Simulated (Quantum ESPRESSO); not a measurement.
Field gradients of Mg$_{2}$SeS from a PBE PAW density (pw.x of a modified build of Quantum ESPRESSO, JTH datasets) with the all-electron reconstruction of Petrilli and co-workers, 20 Ha, k-mesh 6×6×4 through Γ:

```
CELL_PARAMETERS angstrom
      4.15986     0.00000     0.00000
     -2.07993     3.60254     0.00000
      0.00000     0.00000     6.70192
ATOMIC_POSITIONS crystal
  Mg 0.66667 0.33333 0.51001
  Mg 0.33333 0.66667 0.98601
  S  0.66667 0.33333 0.87902
  Se 0.33333 0.66667 0.37496
```
The cell was made here from a computed Materials Project entry: one of 2 Se replaced by S, cell and atoms relaxed (PBE without dispersion, pw.x of Quantum ESPRESSO, symmetry kept). The parent is MgSe in P6₃mc; whether this form has been observed was not checked. The swapped cell is a model, not a known phase. Stability against distortions was not tested.

Vzz is the sum of three terms, each taken along its main axis: the smooth valence density, the ions (nucleus and frozen core) with the augmentation charges of all other spheres, and the all-electron minus smooth density in the atom's own sphere. The split hangs on the datasets.  Cores are frozen. Against all-electron runs on small test molecules, this scheme's |Vzz| missed by −3 % on S. Mg, Se had no test against all-electron runs.

```csv
site,smooth valence density,ions and other spheres,own sphere,Vzz (a.u.)
Mg1 (atom 1),-0.032,0.030,(withheld),(withheld)
Mg2 (atom 2),0.031,-0.028,(withheld),(withheld)
S (atom 3),0.000,-0.006,(withheld),(withheld)
Se (atom 4),-0.005,0.010,(withheld),(withheld)
```

Task: Complete the blanks.

Result: 
- Mg1 (atom 1), own sphere: -0.018
- Mg1 (atom 1), Vzz (a.u.): -0.020
- Mg2 (atom 2), own sphere: 0.035
- Mg2 (atom 2), Vzz (a.u.): 0.038
- S (atom 3), own sphere: -0.110
- S (atom 3), Vzz (a.u.): -0.117
- Se (atom 4), own sphere: 0.245
- Se (atom 4), Vzz (a.u.): 0.250
